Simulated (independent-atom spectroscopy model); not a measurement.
# Ion backscattering of InSb

Material: InSb, density 5.78 g/cm³ (nominal value). Calculated for a thin film: kinematic factor at the mean atomic weight, Rutherford cross section in the laboratory frame with L'Ecuyer screening, area = atoms × cross section. Energy loss, isotope splitting and nuclear resonances are left out, resolution is ideal, and atoms about as light as the ion give no peak.

Conditions: 2 MeV ⁷Li ions, scattering angle 120°.

```
energy (keV)  assignment  relative intensity  kinematic factor  cross section (b/sr)
        1665          In                92.3            0.8323                  12.2
        1682          Sb               100.0            0.8411                  13.2
```

Q: How do the shares of the listed intensity compare with the atomic fractions?

A: Sb: 52.0 % of the intensity, 50.0 % of the atoms; In: 48.0 % of the intensity, 50.0 % of the atoms. The Rutherford cross section grows roughly as Z².
